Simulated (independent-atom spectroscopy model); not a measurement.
Simulated: specular X-ray reflectivity by Parratt recursion with Névot-Croce roughness and Henke factors; no beam divergence or background; θ is the grazing angle of incidence, not 2θ. Photon energy 10000 eV (λ = 1.2398 Å).

Q: A film of NiO lies on Si (density 2.33 g/cm³, roughness 0.34 nm). What thickness, density and surface roughness give this curve?

(θ (°), log₁₀ R): (0.080, -0.02), (0.110, -0.03), (0.140, -0.04), (0.170, -0.05), (0.200, -0.07), (0.230, -0.10), (0.260, -0.15), (0.290, -0.35), (0.320, -1.05), (0.350, -0.93), (0.380, -1.60), (0.410, -1.66), (0.440, -1.48), (0.470, -1.96), (0.500, -2.54), (0.530, -1.98), (0.560, -2.05), (0.590, -2.74), (0.620, -2.88), (0.650, -2.39), (0.680, -2.49), (0.710, -3.21), (0.740, -3.34), (0.770, -2.78), (0.800, -2.83), (0.830, -3.48), (0.860, -3.91), (0.890, -3.16), (0.920, -3.13), (0.950, -3.63), (0.980, -4.73), (1.010, -3.57), (1.040, -3.41), (1.070, -3.75), (1.100, -5.41), (1.130, -4.04), (1.160, -3.70), (1.190, -3.89), (1.220, -4.89), (1.250, -4.64), (1.280, -4.03), (1.310, -4.06), (1.340, -4.68), (1.370, -5.54), (1.400, -4.41), (1.430, -4.28), (1.460, -4.64), (1.490, -6.15), (1.520, -4.86), (1.550, -4.53), (1.580, -4.71), (1.610, -5.53), (1.640, -5.41), (1.670, -4.84), (1.700, -4.85), (1.730, -5.33), (1.760, -5.93), (1.790, -5.21), (1.820, -5.05), (1.850, -5.32)

A: The curve was made with thickness 26.7 nm, density 6.38 g/cm³ and roughness 0.6 nm. In a fit the fringe spacing fixes the thickness, the fringe contrast, and the critical angle where the film's is the higher one, the density, and the decay at high angle the roughness. Three successive clear minima on this grid, from 1.49° to 1.76°, give λ/(2Δsin θ) ≈ 26 nm without a refraction correction.
